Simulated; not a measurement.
**Fields on a plane of VN (rock salt)**

```xyz
2
Lattice="0.0000 2.0524 2.0524 2.0524 0.0000 2.0524 2.0524 2.0524 0.0000" Properties=species:S:1:pos:R:3 pbc="T T T"
N      0.0000     0.0000     0.0000
V      2.0524     2.0524     2.0524
```

The slice is a {110} plane (indices of the conventional cell) through the point (0.000, 0.000, 0.000) (fractional), spanned by u = [100] and v = [1 -1 -1] in vectors of this cell: u (2.90 Å) and v (4.10 Å, at 90° to u). It covers one period; positions are fractions (u, v).

Atoms on it: N at (0.00, 0.00); V at (0.00, 0.50).

The numbers are results of r2SCAN (plane waves to 500 eV, PAW, scalar-relativistic), not measurements. k mesh 19×19×19. Near the nuclei the fields are pseudised (PAW); where an atom keeps semicore shells as valence, they peak there. Relaxed VN ends ferromagnetic. The PAW data are the program's earlier set. VN was relaxed with its symmetry unable to fall. The magnetic order is the one the run started from; other orders were not tried.

```
|xxxx%%@@%%++::..::++%%@@%%xx|
|##%%@@@@##==..  ..==##@@@@%%|
|@@@@@@%%**--      --**%%@@@@|
|%%####++--..      ..--++####|
|..........          ........|
|....                      ..|
|++++==::              ::==++|
|%%%%##++..          ..++##%%|
|xxxx%%**::    ..    ::**%%xx|
|xxxx%%##::    ..    ::##%%xx|
|xxxx%%**::    ..    ::**%%xx|
|%%%%##++..          ..++##%%|
|++++==::              ::==++|
|....                      ..|
|..........          ........|
|%%####++--..      ..--++####|
|@@@@@@%%**--      --**%%@@@@|
|##%%@@@@##==..  ..==##@@@@%%|
|xxxx%%@@%%++::..::++%%@@%%xx|
|xxxx##@@@@++::..::++@@@@##xx|
```
Scale: ten equal steps from 0.09 (start of ' ') to 0.81 (end of '@'), in the order ' .:-=+*#%@'. Values: electron localisation function (ELF). The map has 14 points along u (two characters each, u = 0 at the left) and 20 along v (v = 0 in the bottom row). Points within 0.4 Å of a nucleus are blanked (x), as the pseudised field means little there.

```
|xxxxx88888xxxx|
|xxxx8988898xxx|
|xxxx8999998xxx|
|xx67999999976x|
|00357999997530|
|xx00579997500x|
|xxxx0689860xxx|
|xxxx0378730xxx|
|xxxxx16861xxxx|
|xxxxx06760xxxx|
|xxxxx16861xxxx|
|xxxx0378730xxx|
|xxxx0689860xxx|
|xx00579997500x|
|00357999997530|
|xx67999999976x|
|xxxx8999998xxx|
|xxxx8988898xxx|
|xxxxx88888xxxx|
|xxxxx78787xxxx|
```
Scale: ten equal steps from 3.00 (start of '0') to 11.92 (end of '9'), in the order '0123456789'. Values: electrostatic potential energy of an electron, from the cell's mean, in eV. The map has 14 points along u (one character each, u = 0 at the left) and 20 along v (v = 0 in the bottom row). Points within 0.9 Å of a nucleus are blanked (x), as the pseudised field means little there. Values under 3 eV are set to 3. The zero, the cell's mean, hangs on the PAW cores.

The density on the N–V line (2.05 Å) at its midpoint is 0.58 e/Å³ and the ELF at that point comes out as 0.19.
